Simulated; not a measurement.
Al$_{3}$GaN$_{4}$:
```
CELL_PARAMETERS angstrom
      3.13003     0.00000     0.00000
     -1.56502     2.71069     0.00000
      0.00000     0.00000    10.08187
ATOMIC_POSITIONS crystal
  Ga 0.33333 0.66667 0.00566
  N  0.33333 0.66667 0.20052
  Al 0.66667 0.33333 0.25788
  N  0.66667 0.33333 0.44644
  Al 0.33333 0.66667 0.50476
  N  0.33333 0.66667 0.69320
  Al 0.66667 0.33333 0.75127
  N  0.66667 0.33333 0.93981
```

Relaxed with PBEsol. Special points in fractions of this cell's reciprocal vectors: Γ (0.000, 0.000, 0.000); M (0.500, 0.000, 0.000); K (0.333, 0.333, 0.000); A (0.000, 0.000, 0.500); L (0.500, 0.000, 0.500); H (0.333, 0.333, 0.500).

Problem. List the band energies nearest the valence-band maximum at these points for PBEsol in a plane-wave PAW code.

Solution. In eV from the valence-band maximum; about four levels below and three above (degenerate sets whole), none deeper than 8.9 eV; points with the same levels are listed once.

```json
[
 {"k": "Γ", "below": "-0.68 -0.68 -0.16 0.00 0.00", "above": "3.28 5.32 5.84"},
 {"k": "M", "below": "-1.78 -1.68 -1.52 -0.90", "above": "4.64 4.91 5.29"},
 {"k": "K", "below": "-2.67 -2.66 -1.16 -1.07", "above": "4.75 6.82 6.94"},
 {"k": "A", "below": "-0.61 -0.61 -0.01 -0.01", "above": "4.01 4.62 5.81"},
 {"k": "L", "below": "-1.57 -1.41 -1.23 -1.10", "above": "4.36 4.80 5.40"},
 {"k": "H", "below": "-1.90 -1.88 -1.80 -1.72", "above": "5.45 5.72 7.26"}
]
```

Space group P3m1. The start of the workflow was typed in or built on a structure type; neither database checked (COD, Materials Project) lists it. Its standing as an ambient phase is unchecked. The PBEsol relaxation kept the symmetry of its start; its stability against distortions is not shown here. Spin–orbit coupling is left out wherever it is not named.

Potentials: the earlier of the program's two PAW sets. The files were generated under PBE; for other functionals the program regenerates the frozen cores, and for LDA and PBEsol the local potential too.
